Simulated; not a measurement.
Here is the system:

LiCa2CuN2:
Space group P4₂/mnm (No. 136); a = b = 5.2608 Å, c = 6.5935 Å, α = β = γ = 90.00°

```json
[
 {"atom": "Li", "site": "2a", "symmetry": "m.mm", "x": "0.0000", "y": "0.0000", "z": "0.0000"},
 {"atom": "Ca", "site": "4d", "symmetry": "-4..", "x": "0.0000", "y": "0.5000", "z": "0.2500"},
 {"atom": "Cu", "site": "2b", "symmetry": "m.mm", "x": "0.0000", "y": "0.0000", "z": "0.5000"},
 {"atom": "N", "site": "4f", "symmetry": "m.2m", "x": "0.2523", "y": "0.2523", "z": "0.0000"}
]
```

This is the r²SCAN-relaxed structure.

All from plane-wave PAW r²SCAN, unless another level is named. Give the Bader charges.

Li +0.85, Ca +1.43, Cu +0.05, N -1.88 e.

Space group P4_2/mnm. The first step of the workflow began from a Materials Project structure, measured or hypothetical; the Crystallography Open Database copy checked does not list it. With Li and Cu taken as one species the cell has the higher symmetry P4_2/mmc, so it may be an ordered model of a mixed-site phase. Its standing as an ambient phase is unchecked. The r²SCAN relaxation kept the symmetry of its start; whether a distortion lowers the energy is not shown. No spin polarisation was allowed.

Potentials: the later of the program's two PAW sets.
